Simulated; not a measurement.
BN in space group P6_3mc (No. 186; Pearson symbol hP12) at seven volumes, DFT-LDA with PAW potentials, shape and atoms relaxed at each. One row is withheld.

| V (Å³/atom) | P (GPa) | gap on the k-mesh (eV) |
|---|---|---|
| 5.226 | ? | ? |
| 5.398 | 27.84 | 5.24 |
| 5.570 | 12.94 | 5.19 |
| 5.743 | -0.01 | 5.14 |
| 5.915 | -11.27 | 5.09 |
| 6.087 | -21.07 | 5.04 |
| 6.260 | -29.60 | 4.99 |

Task: Fit the shown pressures and predict the withheld one.

Result: P = (3/2)B₀(x^(7/2) − x^(5/2))[1 + (3/4)(B′ − 4)(x − 1)] with x = (V₀/V)^(2/3). Least squares on the six rows gives V₀ = 5.742 Å³/atom, B₀ = 402 GPa, B′ = 3.66. At V = 5.226, x = 1.0648 and P = 44.95 GPa. The run itself gave 44.99 GPa.

Task: Do the same for the gap.

Result: A parabola in y = ln(V/V₀) gives E_g = 5.14 + (-1.7)y + (-1)y² eV; at y = -0.0942 that is 5.29 eV. The run gave 5.30 eV.

The cell is a constructed one: a structure type filled with these elements. Its sites differ from those of the usual phase in this space group: another stacking or structure type. Symmetry was held in the LDA relaxation; phonons on a q-mesh show no instability.

Potentials: the later of the program's two PAW sets.
